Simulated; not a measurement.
Gd₂In:
```cif
data_Gd4In2
_chemical_formula_sum 'Gd4 In2'
_space_group_name_H-M_alt 'P 1'
_space_group_IT_number 1
_cell_length_a 5.43906
_cell_length_b 5.43906
_cell_length_c 6.76118
_cell_angle_alpha 90.000
_cell_angle_beta 90.000
_cell_angle_gamma 120.000
loop_
_space_group_symop_operation_xyz
  'x, y, z'
loop_
_atom_site_label
_atom_site_type_symbol
_atom_site_fract_x
_atom_site_fract_y
_atom_site_fract_z
_atom_site_occupancy
Gd1 Gd 0.33333 0.66667 0.75000 1
Gd2 Gd 0.66667 0.33333 0.25000 1
Gd3 Gd 0.00000 0.00000 0.00000 1
Gd4 Gd 0.00000 0.00000 0.50000 1
In1 In 0.66667 0.33333 0.75000 1
In2 In 0.33333 0.66667 0.25000 1
```
The run started spin-polarised and ended ferromagnetic.

Relaxed with r²SCAN.

Task: Which orbitals make up the states near the Fermi level at the r²SCAN level (PAW)?

Result: Within 0.5 eV of the Fermi level: Gd 5d 69 %, In 5p 24 %. Projections are on Löwdin-orthogonalised atomic valence shells; empty p or d shells of many metals are not among them.

Task: Tabulate the density of states.

Result: States/eV per cell of 6 atoms, in 0.25 eV bins, energy from the Fermi level.

| E (eV) | total | Gd 4f | Gd 5d | In 5p |
|---|---|---|---|---|
| -7.85 | 0.00 | 0.00 | 0.00 | 0.00 |
| -7.60 | 0.00 | 0.00 | 0.00 | 0.00 |
| -7.35 | 0.00 | 0.00 | 0.00 | 0.00 |
| -7.10 | 0.05 | 0.00 | 0.00 | 0.00 |
| -6.85 | 0.22 | 0.00 | 0.00 | 0.00 |
| -6.60 | 0.50 | 0.00 | 0.01 | 0.01 |
| -6.35 | 0.76 | 0.01 | 0.03 | 0.03 |
| -6.10 | 1.04 | 0.03 | 0.06 | 0.05 |
| -5.85 | 1.59 | 0.16 | 0.14 | 0.08 |
| -5.60 | 30.19 | 27.60 | 0.53 | 0.11 |
| -5.35 | 87.09 | 83.19 | 1.01 | 0.15 |
| -5.10 | 5.00 | 0.67 | 1.39 | 0.12 |
| -4.85 | 1.58 | 0.22 | 0.53 | 0.02 |
| -4.60 | 0.00 | 0.00 | 0.00 | 0.00 |
| -4.35 | 0.00 | 0.00 | 0.00 | 0.00 |
| -4.10 | 0.00 | 0.00 | 0.00 | 0.00 |
| -3.85 | 0.00 | 0.00 | 0.00 | 0.00 |
| -3.60 | 0.27 | 0.00 | 0.09 | 0.08 |
| -3.35 | 0.88 | 0.00 | 0.27 | 0.30 |
| -3.10 | 1.22 | 0.00 | 0.40 | 0.43 |
| -2.85 | 1.49 | 0.00 | 0.56 | 0.52 |
| -2.60 | 1.39 | 0.00 | 0.61 | 0.45 |
| -2.35 | 2.67 | 0.01 | 0.98 | 1.03 |
| -2.10 | 3.90 | 0.02 | 1.45 | 1.58 |
| -1.85 | 3.37 | 0.02 | 1.56 | 1.20 |
| -1.60 | 3.98 | 0.02 | 2.10 | 1.31 |
| -1.35 | 4.14 | 0.02 | 2.28 | 1.34 |
| -1.10 | 4.99 | 0.04 | 2.94 | 1.61 |
| -0.85 | 6.77 | 0.07 | 3.78 | 2.44 |
| -0.60 | 6.48 | 0.15 | 3.46 | 2.38 |
| -0.35 | 8.92 | 0.18 | 5.55 | 2.73 |
| -0.10 | 6.09 | 0.14 | 4.32 | 1.35 |
| 0.15 | 4.04 | 0.07 | 3.18 | 0.56 |
| 0.40 | 3.10 | 0.04 | 2.44 | 0.38 |
| 0.65 | 1.11 | 0.08 | 0.82 | 0.11 |
| 0.90 | 3.94 | 0.39 | 2.98 | 0.29 |
| 1.15 | 6.90 | 1.41 | 4.66 | 0.34 |
| 1.40 | 13.26 | 7.16 | 5.08 | 0.36 |
| 1.65 | 55.24 | 49.33 | 4.60 | 0.36 |
| 1.90 | 49.40 | 44.58 | 3.84 | 0.47 |
| 2.15 | 9.40 | 3.92 | 4.58 | 0.38 |
| 2.40 | 6.42 | 1.27 | 4.25 | 0.31 |
| 2.65 | 4.49 | 0.34 | 3.38 | 0.22 |
| 2.90 | 6.98 | 0.66 | 5.22 | 0.42 |
| 3.15 | 7.65 | 0.30 | 6.00 | 0.46 |

Space group P6_3/mmc. The first step of the workflow began from a Materials Project structure, measured or hypothetical; the Crystallography Open Database files this formula in space group No. 194, but the cells were not matched. Its standing as an ambient phase is unchecked. The r²SCAN relaxation kept the symmetry of its start; whether a distortion lowers the energy is not shown. Spin order of the final state: ferromagnetic, chosen from 3 collinear starts compared on coarse meshes (ties went to the first, and starts can fall back to one state), not a proven ground state. Caveat: open 4f shells can settle in a state that is not the lowest. Other orbital occupations within this spin state were not tried. No Hubbard U is applied. Scalar-relativistic: spin–orbit coupling is off unless named, which matters more the heavier the elements.

Potentials: the later of the program's two PAW sets.
